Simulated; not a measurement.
Input file for the program:

Input:
```yaml
crystal:
  lattice:
    - [-1.2682216348, 1.2682216348, 4.3305172031]
    - [1.2682216348, -1.2682216348, 4.3305172031]
    - [1.2682216348, 1.2682216348, -4.3305172031]
  atoms:
    - { symbol: C, position: [0.4138504286, 0.4138504286, 0.0] }
    - { symbol: C, position: [0.1638504286, 0.6638504286, 0.5] }
    - { symbol: C, position: [0.3361495714, 0.8361495714, 0.5] }
    - { symbol: C, position: [0.5861495714, 0.5861495714, 0.0] }
kpoints:
  mp_grid: { grid: [22, 22, 22] }
basis: { xc_grid: 2 }
hamiltonian:
  xc: pbe
  pseudopotentials: { paw: { folder: ./paw }, kind: paw }
scf:
  occupations: { method: gaussian, width: 0.05 }
relax:
  f_tol: 0.01
  max_steps: 60
  cell: { stress_tol: 0.03 }
output: { eigenvalues: true }
```

Output (shortened):

```
basis.fft_grid_basis auto: the FFT boxes are laid along the combinations [[1, 0, 1], [0, 1, 1], [0, 0, 1]] of the cell's own vectors, 2.536, 2.536 and 4.687 Å …
Pseudopotential: C, paw, valence charge 4
Functional definition: PBE
Crystal: 4 atoms, lattice volume = 27.861 Å³
Basis set: ecut = 420 eV, 543 PW (Γ), FFT grids on a1+a3, a2+a3, a3, exchange–correlation on 36×36×64 points (8 copies of the dense FFT grid, shifted against one another)
Bands: 12, of which v1, the nominal top of the filled ones, is band 8 counted from 1 (7 counted from 0)
Symmetry: 16 space group operations
Space group: I41/amd (ITA 141), of the structure as read, at distance tolerance 3.0e-5 Å
k-points: 834 of 10648
SCF 1 converged in 6 iterations: F = -1001.403501 eV  dr2 = 8.89e-9
relax step   1: F+E_penalty+E_count = -1001.40350103 eV  Δ(F+E_penalty+E_count) = +0.000e0 eV  max|allowed force component| = 1.424e-2 eV/Å  Δτ_max = 0.0000 Å  P = +0.112 GPa  Ω = 27.861 Å³  (6 SCF iters, dr2 threshold 1.00e-7 eV, accepted)
Crystal: 4 atoms, lattice volume = 27.882 Å³
SCF 2 converged in 6 iterations: F = -1001.403578 eV  dr2 = 2.11e-14
relax step   2: F+E_penalty+E_count = -1001.40357829 eV  Δ(F+E_penalty+E_count) = -7.727e-5 eV  max|allowed force component| = 1.442e-2 eV/Å  Δτ_max = 0.0002 Å  P = -0.012 GPa  Ω = 27.882 Å³  energy of the carried Pulay correction = -5.673e-5 eV  (6 SCF …
Crystal: 4 atoms, lattice volume = 27.882 Å³
SCF 3 converged in 7 iterations: F = -1001.403582 eV  dr2 = 2.42e-17
relax step   3: F+E_penalty+E_count = -1001.40358240 eV  Δ(F+E_penalty+E_count) = -4.105e-6 eV  max|allowed force component| = 7.475e-3 eV/Å  Δτ_max = 0.0001 Å  P = -0.006 GPa  Ω = 27.882 Å³  energy of the carried Pulay correction = -5.679e-5 eV  (7 SCF …
Crystal: 4 atoms, lattice volume = 27.881 Å³
SCF 4 converged in 7 iterations: F = -1001.403585 eV  dr2 = 2.56e-17
relax step   4: F+E_penalty+E_count = -1001.40358548 eV  Δ(F+E_penalty+E_count) = -3.078e-6 eV  max|allowed force component| = 3.205e-4 eV/Å  Δτ_max = 0.0001 Å  P =  0.000 GPa  Ω = 27.881 Å³  energy of the carried Pulay correction = -5.499e-5 eV  (7 SCF …
Crystal: 4 atoms, lattice volume = 27.881 Å³
SCF 5 converged in 7 iterations: F = -1001.403649 eV  dr2 = 1.90e-17
relax step   5: F+E_penalty+E_count = -1001.40364938 eV  Δ(F+E_penalty+E_count) = -6.390e-5 eV  max|allowed force component| = 3.863e-4 eV/Å  Δτ_max = 0.0000 Å  P = +0.003 GPa  Ω = 27.881 Å³  stress off target by 3.39e-3 GPa  SCF on the basis re-selected at …
SCF converged after 7 iterations
Stability not checked: this state was not tested for a lower state beside it, because too few of the mixer's solves of this state at the end of the SCF gave a …
Free energy (F): -1001.403649 eV
Harris-Foulkes:  -1001.403649 eV  (|F-HF|=2.27e-13)
Internal energy: -1001.403097 eV  (E = F + TS)
E sigma→0 (E₀):  -1001.403373 eV
Entropy (-TS):   -0.000553 eV (-0.138 meV/atom)
Fermi energy:    10.285538 eV
--- Per-component energies (eV) ---
  E_band       = 19.546669
  E_kinetic    = 352.196712
  E_local      = -339.750920  (includes V_loc(G=0)·N_el)
  E_nonlocal   = 93.492225
  E_hartree    = 87.800770
  E_xc         = -187.655895
  E_vxc        = -231.296485  (∫ρ·V_xc dr)
  E_paw        = -399.825068  (= ΣΔE_a)
  E_vpaw       = -30.696478  (= ΣTr[D̂ρ^β])
  E_aug_tail   = 0.000074  (compensation charges beyond the density's cutoff)
  E_ewald      = -607.660996
  E_smearing   = -0.000553  (= −TS)
  E_closure    = 0.000000  (closes the sum)
  Σ components = -1001.403649   (vs F -1001.403649, Δ=0.00e0)
--- Forces (eV/Å), atoms counted from 1 ---
  atom   1  C      0.00000000     0.00000000     0.00038628
  atom   2  C      0.00000000     0.00000000     0.00038628
  atom   3  C      0.00000000     0.00000000    -0.00038628
  atom   4  C      0.00000000     0.00000000    -0.00038628
  max |Σ_I F_I| component: 6.94e-17 eV/Å
--- Stress (GPa, compression-positive) ---
        0.003385       0.000000       0.000000
        0.000000       0.003385       0.000000
        0.000000       0.000000       0.002796
  P = ⅓ Tr σ = 0.0032 GPa (0.032 kbar)
--- Band table (eV; the first three rows and the last of 834) ---
  k-point 0: bands = ["-9.9070", "-4.8567", "-3.1874", "4.3519", "4.3519", "7.6745", "8.3352", "8.3352", "15.2702", "17.1165", "18.9633", "19.0235"]
  k-point 1: bands = ["-9.8410", "-4.8048", "-3.1362", "4.1940", "4.2137", "7.5218", "8.1798", "8.3188", "15.4899", "17.3220", "18.7148", "18.8076"]
  k-point 2: bands = ["-9.6440", "-4.6512", "-2.9857", "3.7637", "3.8331", "7.1287", "7.7656", "8.2394", "16.0834", "17.6980", "18.2609", "18.4330"]
  k-point 833: bands = ["-8.4321", "-8.4321", "2.5888", "2.5888", "4.0303", "4.0303", "9.4246", "9.4246", "16.1640", "16.1640", "16.5486", "16.5486"]
--- Relaxed structure (4 steps of the walk, 4 accepted, 1 SCFs on fresh bases) ---
  F+E_penalty+E_count = -1001.40364938 eV   max|allowed force component| = 3.863e-4 eV/Å   (the final SCF, on the basis selected at the relaxed cell)
  cell:  # Å, volume = 27.8810 Å³
    - [-1.2692169876592003, 1.2692169876592003, 4.326898371952666]
    - [1.2692169876592003, -1.2692169876592003, 4.326898371952666]
    - [1.2692169876592003, 1.2692169876592003, -4.326898371952666]
  atoms:
    - { symbol: C, position: [0.41384422025693834, 0.41384422025693834, 0.0] }
    - { symbol: C, position: [0.16384422025693823, 0.6638442202569383, 0.5000000000000001] }
    - { symbol: C, position: [0.33615577974306177, 0.8361557797430619, 0.5000000000000001] }
    - { symbol: C, position: [0.5861557797430617, 0.5861557797430617, 0.0] }
```

Cost: very roughly 90 core-seconds on shared cores.

Space group I4_1/amd. This is a hypothetical carbon network, typed in or built on a structure type, and not graphite (space group No. 194) or diamond (No. 227). The cell was relaxed with PBE under the symmetry of its start; its stability against distortions is not shown here.

Potentials: the earlier of the program's two PAW sets.

The program is a plane-wave DFT code.
